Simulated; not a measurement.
Property card for Ga$_{3}$Mo

Ga3Mo:
Space group Pm-3m (No. 221); a = b = c = 3.9103 Å, α = β = γ = 90.00°

| atom | site | symmetry | x | y | z |
|---|---|---|---|---|---|
| Ga | 3c | 4/mm.m | 0.0000 | 0.5000 | 0.5000 |
| Mo | 1a | m-3m | 0.0000 | 0.0000 | 0.0000 |

Space group Pm-3m (No. 221), Cu3Au type; conventional cell a = 3.910 Å, b = 3.910 Å, c = 3.910 Å, α = 90.00°, β = 90.00°, γ = 90.00°.

Method: PBEsol in a plane-wave PAW code. Geometry: relaxed at this level of theory. Other levels are named where they apply.

### Cell and energy

- Volume per atom: 14.95 Å³
- Density: 8.47 g/cm³
- Formation energy from the elements (no fitted shifts): 0.12 eV/atom

### Electronic structure

* **Electronic character**: metallic (no gap)
* **Density of states at the Fermi level**: 1.1 states/eV per atom (mean over ±0.08 eV)
* **Gap with spin–orbit coupling**: none (metallic)

### Mechanics

- Bulk modulus (Birch–Murnaghan fit): 136 GPa
- Pressure derivative B′: 4.6
- Elastic constants (relaxed ions, GPa): C11 = 69.1, C12 = 168, C44 = 46.8
- Mechanical stability: unstable (C has a negative eigenvalue)

### Phonons

- Highest zone-centre frequency: 26.7 meV
- Zone-centre stability: no imaginary mode at Γ

A made-up cell: these elements were put on the sites of a structure type; neither database checked (COD, Materials Project) lists it. Whether it is the stable phase at ambient conditions was not checked. The PBEsol relaxation kept the symmetry of its start. The run is not spin-polarised. As this level gives no gap, shear constants depend on the k-mesh and smearing (Fermi–Dirac, 0.1 eV here). As this level gives no gap, phonon frequencies hold no LO–TO term and depend on the k-mesh and smearing (Fermi–Dirac, 0.1 eV here). The references are the lowest solids computed at this level, not always the standard phases. Spin–orbit coupling is left out wherever it is not named.

Potentials: the earlier of the program's two PAW sets. The files were generated under PBE; for other functionals the program regenerates the frozen cores, and for LDA and PBEsol the local potential too.
